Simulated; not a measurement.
YbGe2 in space group P4/mmm (No. 123; Ge on 2f, Yb on 1b) under volume change, the unnamed program at the PBE level (PAW), shape and atoms relaxed at each volume.

```tsv
V (Å³/atom)	E − E(relaxed) (meV/atom)	P (GPa)
21.352	38.0	6.27
22.056	15.9	3.83
22.760	3.8	1.76
23.464	0.0	0.00
24.168	3.4	-1.49
24.872	12.8	-2.76
25.576	27.3	-3.84
```

### Question
What does a third-order Birch–Murnaghan fit give for V₀, B₀ and B′?

### Answer
V₀ = 23.47 Å³/atom, B₀ = 53.9 GPa, B′ = 4.4.

The cell is a constructed one: a structure type filled with these elements; neither database checked (COD, Materials Project) lists it. Its standing as an ambient phase is unchecked. The PBE relaxation kept the symmetry of its start; whether a distortion lowers the energy is not shown. The workflow began spin-polarised and lost its moments. The 4f shell is in the valence. No Hubbard U is applied. Spin–orbit coupling is left out wherever it is not named.

Potentials: the later of the program's two PAW sets.
